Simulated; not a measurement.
An unnamed-code run. Input:

Unnamed-code input:
```yaml
crystal:
  lattice:
    - [5.8587662501, 0.0, 0.0]
    - [0.0, 5.8678221791, 0.0]
    - [0.0, 0.0, 5.867473813]
  atoms:
    - { symbol: Pt, position: [0.0000495553, 0.2425767622, 0.2147076067] }
    - { symbol: Pt, position: [0.9999504447, 0.7574232378, 0.7147076067] }
    - { symbol: Pt, position: [0.4999504447, 0.2425767622, 0.7147076067] }
    - { symbol: Pt, position: [0.5000495553, 0.7574232378, 0.2147076067] }
    - { symbol: S, position: [0.3685716132, 0.1162072939, 0.3439402196] }
    - { symbol: S, position: [0.6314283868, 0.8837927061, 0.8439402196] }
    - { symbol: S, position: [0.1314283868, 0.1162072939, 0.8439402196] }
    - { symbol: S, position: [0.8685716132, 0.8837927061, 0.3439402196] }
    - { symbol: S, position: [0.842895304, 0.4029473529, 0.5543521736] }
    - { symbol: S, position: [0.157104696, 0.5970526471, 0.0543521736] }
    - { symbol: S, position: [0.657104696, 0.4029473529, 0.0543521736] }
    - { symbol: S, position: [0.342895304, 0.5970526471, 0.5543521736] }
kpoints:
  mp_grid: { grid: [7, 7, 7] }
hamiltonian:
  xc: r2scan
  pseudopotentials: { paw: { folder: ./paw }, kind: paw }
scf:
  occupations: { method: gaussian, width: 0.05 }
relax:
  f_tol: 0.002
  max_steps: 60
  cell: { stress_tol: 0.015 }
output: { eigenvalues: true }
```

Output (shortened):

```
Relaxation: its limit of steps is 60 (relax.max_steps)
Pseudopotentials: kind: paw
Pseudopotential: Pt, paw, valence charge 18
Pseudopotential: S, paw, valence charge 6
Functional definition: r2SCAN
Crystal: 12 atoms, lattice volume = 201.713 Å³
Basis set: ecut = 500 eV, 5137 PW (Γ), exchange–correlation on 180×180×180 points (64 copies of the dense FFT grid, shifted against one another)
Bands: 72, of which v1, the nominal top of the filled ones, is band 60 counted from 1 (59 counted from 0)
Symmetry: 4 space group operations
Space group: Pca21 (ITA 29), of the structure as read, at distance tolerance 5.9e-5 Å
k-points: 64 of 343 (time reversal used)
PAW frozen core: Pt, regenerated for the run's functional
PAW frozen core: S, regenerated for the run's functional
Initial density: superposition of atomic densities (chi_scale 0.1, normalization cell, long waves kept (reshape's long-wave potential 0.01 eV rms))
Initial wavefunctions: pseudopotential atomic-orbital guess
Eigensolver: davidson
Functional: x = r2scan, c = r2scan; τ floored in thin density (d = 2e-4 eV/Å³)
all-band conjugate gradients solve this SCF's bands
SCF 1 converged in 9 iterations: F = -57401.341326 eV  dr2 = 4.51e-9
relax step   1: F+E_penalty+E_count = -57401.34132625 eV  Δ(F+E_penalty+E_count) = +0.000e0 eV  max|allowed force component| = 2.818e-2 eV/Å  Δτ_max = 0.0000 Å  P = -0.039 GPa  Ω = 201.713 Å³  (9 SCF iters, dr2 threshold 1.00e-7 eV, accepted)
density extrapolation: transplant  |δρ|_rms = 4.807e-2 e/Å³  SAD shift = 1.163e-2 e/Å³
Crystal: 12 atoms, lattice volume = 201.735 Å³
Initial density: handed on by an earlier stage of this run
Initial wavefunctions: those handed on with the density
SCF 2 converged in 7 iterations: F = -57401.342578 eV  dr2 = 2.21e-8
relax step   2: F+E_penalty+E_count = -57401.34257816 eV  Δ(F+E_penalty+E_count) = -1.252e-3 eV  max|allowed force component| = 2.906e-2 eV/Å  Δτ_max = 0.0089 Å  P = -0.022 GPa  Ω = 201.735 Å³  energy of the carried Pulay correction = -5.456e-6 eV  (7 SCF …
density extrapolation: transplant  |δρ|_rms = 4.800e-2 e/Å³  SAD shift = 7.122e-3 e/Å³
Crystal: 12 atoms, lattice volume = 201.719 Å³
SCF 3 converged in 6 iterations: F = -57401.343100 eV  dr2 = 3.60e-8
relax step   3: F+E_penalty+E_count = -57401.34309960 eV  Δ(F+E_penalty+E_count) = -5.214e-4 eV  max|allowed force component| = 2.780e-2 eV/Å  Δτ_max = 0.0071 Å  P = +0.013 GPa  Ω = 201.719 Å³  energy of the carried Pulay correction = -1.552e-6 eV  (6 SCF …
density extrapolation: transplant  |δρ|_rms = 4.793e-2 e/Å³  SAD shift = 6.944e-3 e/Å³
Crystal: 12 atoms, lattice volume = 201.708 Å³
SCF 4 converged in 7 iterations: F = -57401.343516 eV  dr2 = 7.21e-9
relax step   4: F+E_penalty+E_count = -57401.34351629 eV  Δ(F+E_penalty+E_count) = -4.167e-4 eV  max|allowed force component| = 1.799e-2 eV/Å  Δτ_max = 0.0057 Å  P = +0.028 GPa  Ω = 201.708 Å³  energy of the carried Pulay correction = +1.172e-6 eV  (7 SCF …
density extrapolation: transplant  |δρ|_rms = 4.786e-2 e/Å³  SAD shift = 1.912e-2 e/Å³
Crystal: 12 atoms, lattice volume = 201.693 Å³
SCF 5 converged in 7 iterations: F = -57401.343839 eV  dr2 = 1.28e-8
relax step   5: F+E_penalty+E_count = -57401.34383893 eV  Δ(F+E_penalty+E_count) = -3.226e-4 eV  max|allowed force component| = 1.066e-2 eV/Å  Δτ_max = 0.0091 Å  P = +0.051 GPa  Ω = 201.693 Å³  energy of the carried Pulay correction = +4.949e-6 eV  (7 SCF …
density extrapolation: transplant  |δρ|_rms = 4.780e-2 e/Å³  SAD shift = 3.688e-3 e/Å³
Crystal: 12 atoms, lattice volume = 201.740 Å³
SCF 6 converged in 6 iterations: F = -57401.343956 eV  dr2 = 4.69e-9
relax step   6: F+E_penalty+E_count = -57401.34395635 eV  Δ(F+E_penalty+E_count) = -1.174e-4 eV  max|allowed force component| = 1.217e-3 eV/Å  Δτ_max = 0.0023 Å  P = +0.015 GPa  Ω = 201.740 Å³  energy of the carried Pulay correction = -6.540e-6 eV  (6 SCF …
density extrapolation: transplant  |δρ|_rms = 4.776e-2 e/Å³  SAD shift = 2.437e-4 e/Å³
Crystal: 12 atoms, lattice volume = 201.758 Å³
SCF 7 converged in 5 iterations: F = -57401.343954 eV  dr2 = 7.98e-11
relax step   7: F+E_penalty+E_count = -57401.34395368 eV  Δ(F+E_penalty+E_count) = +2.663e-6 eV  max|allowed force component| = 3.630e-4 eV/Å  Δτ_max = 0.0002 Å  P = +0.002 GPa  Ω = 201.758 Å³  energy of the carried Pulay correction = -1.093e-5 eV  (5 SCF …
Crystal: 12 atoms, lattice volume = 201.758 Å³
Initial wavefunctions: pseudopotential atomic-orbital guess (no wavefunctions were taken with the density)
SCF 8 converged in 5 iterations: F = -57401.343965 eV  dr2 = 6.80e-12
relax step   8: F+E_penalty+E_count = -57401.34396518 eV  Δ(F+E_penalty+E_count) = -1.149e-5 eV  max|allowed force component| = 3.638e-4 eV/Å  Δτ_max = 0.0000 Å  P = +0.002 GPa  Ω = 201.758 Å³  stress off target by 2.11e-3 GPa  SCF on the basis re-selected at …
SCF converged after 5 iterations
Stability not checked: this state was not tested for a lower state beside it, because too few of the mixer's solves of this state at the end of the SCF gave a …
Free energy (F): -57401.343965 eV
Harris-Foulkes:  -57401.343965 eV  (|F-HF|=0.00e0)
Internal energy: -57401.334352 eV  (E = F + TS)
E sigma→0 (E₀):  -57401.339159 eV
Entropy (-TS):   -0.009613 eV (-0.801 meV/atom)
Fermi energy:    12.420842 eV
--- Per-component energies (eV) ---
  E_band       = -1186.495010
  E_kinetic    = 3222.697804
  E_local      = -10034.553918  (includes V_loc(G=0)·N_el)
  E_nonlocal   = 1092.922871
  E_hartree    = 3865.087212
  E_xc         = -1550.175615
  E_vxc        = -1909.014275  (∫ρ·V_xc dr)
  E_paw        = -42973.344796  (= ΣΔE_a)
  E_vpaw       = -1401.972856  (= ΣTr[D̂ρ^β])
  E_aug_tail   = 0.003024  (compensation charges beyond the density's cutoff)
  E_vtau       = 113.248081  (kinetic-family band-sum trace: ∫τ·v_τ [+ j·A + Jᵃ·Aᵃ] dr)
  E_ewald      = -11022.166333
  E_core_change = -1.804602  (= ΣΔE_core)
  E_smearing   = -0.009613  (= −TS)
  E_closure    =  0.000000  (closes the sum)
  Σ components = -57401.343965   (vs F -57401.343965, Δ=0.00e0)
--- Forces (eV/Å), atoms counted from 1 ---
  atom   1  Pt     0.00036383    -0.00033260    -0.00007947
  atom   2  Pt    -0.00036383     0.00033260    -0.00007947
  atom   3  Pt    -0.00036383    -0.00033260    -0.00007947
  atom   4  Pt     0.00036383     0.00033260    -0.00007947
  atom   5  S     -0.00030171    -0.00004860    -0.00000078
  atom   6  S      0.00030171     0.00004860    -0.00000078
  atom   7  S      0.00030171    -0.00004860    -0.00000078
  atom   8  S     -0.00030171     0.00004860    -0.00000078
  atom   9  S     -0.00007843     0.00001217     0.00008168
  atom  10  S      0.00007843    -0.00001217     0.00008168
  atom  11  S      0.00007843     0.00001217     0.00008168
  atom  12  S     -0.00007843    -0.00001217     0.00008168
  max |Σ_I F_I| component: 5.71e-6 eV/Å
--- Stress (GPa, compression-positive) ---
        0.001414       0.000000       0.000000
        0.000000       0.002021       0.000000
        0.000000       0.000000       0.002107
  P = ⅓ Tr σ = 0.0018 GPa (0.018 kbar)
  The stress holds the Pulay correction. Without it, at fixed plane waves, as pw.x and ABINIT print it: P = -0.0375 GPa
  The stress includes an estimate of the error left by incomplete SCF convergence (largest component  0.0000 GPa …
--- Band table (eV; the first three rows and the last of 64) ---
  k-point 0: bands = ["-89.3127", "-89.3127", "-89.3127", "-89.3127", "-42.8813", "-42.8805", "-42.8796", "-42.8793", "-42.8762", "-42.8749", "-42.8747", "-42.8741", "-42.7573", "-42.7567", "-42.7567", "-42.7566", "-3.9130", "-1.8921", "-1.8899", "-1.8820", …
  k-point 1: bands = ["-89.3127", "-89.3127", "-89.3127", "-89.3127", "-42.8812", "-42.8804", "-42.8797", "-42.8793", "-42.8762", "-42.8750", "-42.8746", "-42.8741", "-42.7572", "-42.7567", "-42.7567", "-42.7566", "-3.8397", "-2.0315", "-1.8696", "-1.8452", …
  k-point 2: bands = ["-89.3127", "-89.3127", "-89.3127", "-89.3127", "-42.8810", "-42.8801", "-42.8799", "-42.8793", "-42.8761", "-42.8753", "-42.8745", "-42.8742", "-42.7571", "-42.7568", "-42.7567", "-42.7566", "-3.6247", "-2.4032", "-1.8103", "-1.7451", …
  k-point 63: bands = ["-89.3127", "-89.3127", "-89.3127", "-89.3127", "-42.8803", "-42.8803", "-42.8803", "-42.8802", "-42.8749", "-42.8749", "-42.8748", "-42.8748", "-42.7568", "-42.7568", "-42.7568", "-42.7568", "-2.2839", "-2.0497", "-2.0015", "-1.9653", …
  band table: 72 of 72 bands, residual norms ≤ 1.0e-3 eV
--- Relaxed structure (7 steps of the walk, 7 accepted, 1 SCFs on fresh bases) ---
  F+E_penalty+E_count = -57401.34396518 eV   max|allowed force component| = 3.638e-4 eV/Å   (the final SCF, on the basis selected at the relaxed cell)
to start a new deck from the relaxed geometry:
  cell:  # Å, volume = 201.7577 Å³
    - [5.862167815175576, 0.0, 0.0]
    - [0.0, 5.864187317341102, 0.0]
    - [0.0, 0.0, 5.868998034444388]
  atoms:
    - { symbol: Pt, position: [-0.0004158175813193151, 0.24393759836856316, 0.2122554541288182] }
    - { symbol: Pt, position: [1.0004158175813191, 0.7560624016314367, 0.7122554541288182] }
    - { symbol: Pt, position: [0.5004158175813193, 0.24393759836856316, 0.7122554541288182] }
    - { symbol: Pt, position: [0.4995841824186806, 0.7560624016314367, 0.2122554541288182] }
    - { symbol: S, position: [0.3662393410852388, 0.11437913781385668, 0.34456141797672046] }
    - { symbol: S, position: [0.6337606589147611, 0.8856208621861433, 0.8445614179767205] }
    - { symbol: S, position: [0.13376065891476108, 0.11437913781385668, 0.8445614179767205] }
    - { symbol: S, position: [0.8662393410852389, 0.8856208621861433, 0.34456141797672046] }
    - { symbol: S, position: [0.846744020547594, 0.4001473147465421, 0.5561831277944611] }
    - { symbol: S, position: [0.15325597945240554, 0.5998526852534577, 0.056183127794461184] }
    - { symbol: S, position: [0.6532559794524054, 0.4001473147465421, 0.056183127794461184] }
    - { symbol: S, position: [0.34674402054759446, 0.5998526852534577, 0.5561831277944611] }
```

Cost: very roughly 19 core-minutes on shared cores.

Space group Pca2_1. The start of the workflow was typed in or built on a structure type; neither database checked (COD, Materials Project) lists it. COD files the formula under space group No. 164. Whether it is the stable phase at ambient conditions was not checked. The cell was relaxed with r²SCAN under the symmetry of its start; its stability against distortions is not shown here. No spin polarisation was allowed. Scalar-relativistic: spin–orbit coupling is off unless named, which matters more the heavier the elements.

Potentials: the earlier of the program's two PAW sets. The files were generated under PBE; for other functionals the program regenerates the frozen cores, and for LDA and PBEsol the local potential too.

The unnamed code is a plane-wave DFT program.
